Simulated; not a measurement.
BaVClO3: 37Cl NMR of the central transition

Cell: a computed structure from the Materials Project (it need not be an observed phase).

```cif
data_BaVClO3
_symmetry_space_group_name_H-M 'Pnma'
_symmetry_Int_Tables_number 62
_cell_length_a 10.6534
_cell_length_b 5.3494
_cell_length_c 7.5438
_cell_angle_alpha 90.000
_cell_angle_beta 90.000
_cell_angle_gamma 90.000
loop_
_atom_site_label
_atom_site_type_symbol
_atom_site_symmetry_multiplicity
_atom_site_Wyckoff_symbol
_atom_site_fract_x
_atom_site_fract_y
_atom_site_fract_z
Ba Ba 4 c 0.3069 0.7500 0.5981
V V 4 c 0.5393 0.2500 0.9480
Cl Cl 4 c 0.1060 0.7500 0.9265
O13 O 8 d 0.0935 0.9936 0.4060
O17 O 4 c 0.8593 0.7500 0.2823
```

One atom of each set is listed.

Level of theory: DFT, r2SCAN, plane waves and PAW, scalar-relativistic, 500 eV cutoff, Γ-centred 2×4×3 k-points, Fermi–Dirac smearing 0.02 eV.

37Cl has I = 3/2 and Q = -63.93 mb (Pyykkö 2018); at 28.2 T its Larmor frequency is ν₀ = 98.0 MHz. Only the quadrupole interaction is simulated: positions count from each site's isotropic chemical shift, and J coupling is left out, as are shift anisotropy and dipolar coupling, which fast spinning averages.

Question: Simulate the second-order pattern (fast magic-angle spinning, Gaussian broadening 0.1 kHz) of site Cl (4 Ba at 3.11–3.27 Å).

Answer: The calculation gives C_Q = 1.65 MHz and η = 0.78, so ν_Q = 0.827 MHz and the centre of gravity lies at -8.58 ppm (-0.841 kHz).

offset (kHz), height and a bar:
```
   -2.015          0 
   -1.923          4 #
   -1.832          9 ###
   -1.740         16 #####
   -1.648         22 #######
   -1.557         24 #######
   -1.465         26 ########
   -1.373         28 ########
   -1.281         31 #########
   -1.190         35 ##########
   -1.098         54 ################
   -1.006        100 ##############################
   -0.915         95 ############################
   -0.823         95 #############################
   -0.731         81 ########################
   -0.639         62 ###################
   -0.548         53 ################
   -0.456         47 ##############
   -0.364         42 #############
   -0.273         39 ############
   -0.181         36 ###########
   -0.089         32 #########
    0.003         13 ####
    0.094          1
```

At this cell the r2SCAN pressure is -5 GPa, so with r2SCAN the cell would shrink if it were relaxed. The entry's cell may itself be off. The largest force is 1.6 eV/Å, so the atoms aren't at the calculated equilibrium and relaxing them would move these values. Without spin–orbit coupling (the program notes it for Ba) the gradients can shift by some per cent, and by up to a factor of two, as the program warns.

Hardware: 1 thread of Arm Neoverse V1 (aarch64; 8 cores open to the job, memory cap 2.5 GiB, no GPU), a shared host with a load of 0.3 a core. Wall time 2.4 min, CPU time 2.4 min, peak memory 1.8 GiB.
